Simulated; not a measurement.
LaH3 in space group Fm-3m (No. 225; La on 4a, H on 4b, H on 8c) under volume change, plane-wave PAW r²SCAN, scaled uniformly.

| V (Å³/atom) | E − E(relaxed) (meV/atom) | P (GPa) | gap on the k-mesh (eV) |
|---|---|---|---|
| 9.844 | 25.6 | 9.11 | 0.00 |
| 10.169 | 10.8 | 5.62 | 0.06 |
| 10.493 | ___ | ___ | ___ |
| 10.818 | 0.0 | -0.02 | 0.17 |
| 11.142 | ___ | ___ | ___ |
| 11.467 | 9.1 | -4.25 | 0.27 |
| 11.791 | 19.5 | -5.96 | 0.31 |

**Question.** Complete the blanks.

**Answer.** 
- 10.493, E − E(relaxed) (meV/atom): 2.5
- 10.493, P (GPa): 2.59
- 10.493, gap on the k-mesh (eV): 0.12
- 11.142, E − E(relaxed) (meV/atom): 2.4
- 11.142, P (GPa): -2.29
- 11.142, gap on the k-mesh (eV): 0.22

**Question.** What does a third-order Birch–Murnaghan fit give for V₀, B₀ and B′?

**Answer.** V₀ = 10.81 Å³/atom, B₀ = 81.2 GPa, B′ = 3.8.

The workflow started from a Materials Project entry (that database holds measured and hypothetical structures alike); the Crystallography Open Database copy checked does not list it. Whether it is the stable phase at ambient conditions was not checked. The cell was relaxed with r²SCAN under the symmetry of its start. At this level the phase is dynamically unstable (imaginary phonons). Spin–orbit coupling is left out wherever it is not named.

Potentials: the later of the program's two PAW sets.
